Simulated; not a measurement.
The relaxation started from an entry of Materials Project.

The end point of a relaxation of K$_{3}$NiO$_{2}$. Space group P4₂/mnm (No. 136). All values below come from r2SCAN (plane waves to 500 eV, PAW, scalar-relativistic).

```cif
data_K6Ni2O4
_chemical_formula_sum 'K6 Ni2 O4'
_space_group_name_H-M_alt 'P 1'
_space_group_IT_number 1
_cell_length_a 6.04746
_cell_length_b 6.04746
_cell_length_c 6.90293
_cell_angle_alpha 90.000
_cell_angle_beta 90.000
_cell_angle_gamma 90.000
loop_
_space_group_symop_operation_xyz
  'x, y, z'
loop_
_atom_site_label
_atom_site_type_symbol
_atom_site_fract_x
_atom_site_fract_y
_atom_site_fract_z
_atom_site_occupancy
K1 K 0.00000 0.50000 0.25000 1
K2 K 0.00000 0.50000 0.75000 1
K3 K 0.50000 0.00000 0.25000 1
K4 K 0.50000 0.00000 0.75000 1
K5 K 0.00000 0.00000 0.50000 1
K6 K 0.50000 0.50000 0.00000 1
Ni1 Ni 0.50000 0.50000 0.50000 1
Ni2 Ni 0.00000 0.00000 0.00000 1
O1 O 0.70487 0.70487 0.50000 1
O2 O 0.29513 0.29513 0.50000 1
O3 O 0.79513 0.20487 0.00000 1
O4 O 0.20487 0.79513 0.00000 1
```

What is the computed band gap (r2SCAN)?

0.84 eV, indirect (valence top at k = (0.2, 0.2, 0), conduction bottom at A) (no spin-orbit coupling).

What is the computed magnetic moment (r2SCAN)?

Net 0.17 μB/atom, ferromagnetic.

Spin state reached: ferromagnetic (net 0.17 μB/atom), from parallel starting moments; other spin orders were not run from this start. No Hubbard U is applied. The program's look for a lower electronic state was skipped, cut short or left open in this run.

The run could not lose the symmetry of its start.
